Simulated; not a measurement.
Here is the system:

GaCo:
```
GaCo
1.0
    2.85046     0.00000     0.00000
    0.00000     2.85046     0.00000
    0.00000     0.00000     2.85046
Co Ga
1 1
Cartesian
  0.00000   0.00000   0.00000
  1.42523   1.42523   1.42523
```
The run is spin-polarised, in the one order tried: ferromagnetic.

This is the r²SCAN-relaxed structure.

### Question
All from DFT-r²SCAN with PAW potentials, unless another level is named. Give the Bader charges.

### Answer
Co -0.34, Ga +0.34 e.

Space group Pm-3m (CsCl type). Symmetry was held in the r²SCAN relaxation. Spin order of the final state: ferromagnetic, the only order run, not a proven ground state. The cell computed holds one magnetic atom, so no antiferromagnetic order was within reach. Other orbital occupations within this spin state were not tried. For itinerant 3d metals, meta-GGAs of the SCAN family and hybrids are commonly reported to give too large moments.

Potentials: the later of the program's two PAW sets.
